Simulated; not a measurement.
AlCo in space group Cmcm (No. 63; Al on 4c, Co on 4c), the unnamed program at the PBEsol level (PAW), all energies at zero smearing, with the estimated change up to a 700 eV cutoff added, with one set of potentials and settings (totals compare only within such a set). Cell of 4 atoms (2 Al, 2 Co): -11236.231 eV.

```
element                                reference phase  E (eV/atom)
-------  ---------------------------------------------  -----------
Al                          Fm-3m, 1 atoms in the cell    -524.5512
Co       P6_3/mmc, 2 atoms in the cell, spin-polarised   -5093.0002
```

Formation energy per atom, worked out: (-11236.231 − 2×(-524.5512) − 2×(-5093.0002))/4 = -0.282 eV/atom (-27 kJ per mol of atoms), at 0 K, without zero-point energy or fitted corrections.

The start of the workflow was typed in or built on a structure type; neither database checked (COD, Materials Project) lists it. Whether it is the stable phase at ambient conditions was not checked. The cell was relaxed with PBEsol under the symmetry of its start; whether a distortion lowers the energy is not shown. Spin order of the final state: ferromagnetic, the only order run, not a proven ground state. The references are the lowest solids computed at this level, not always the standard phases.

Potentials: the earlier of the program's two PAW sets. The files were generated under PBE; for other functionals the program regenerates the frozen cores, and for LDA and PBEsol the local potential too.
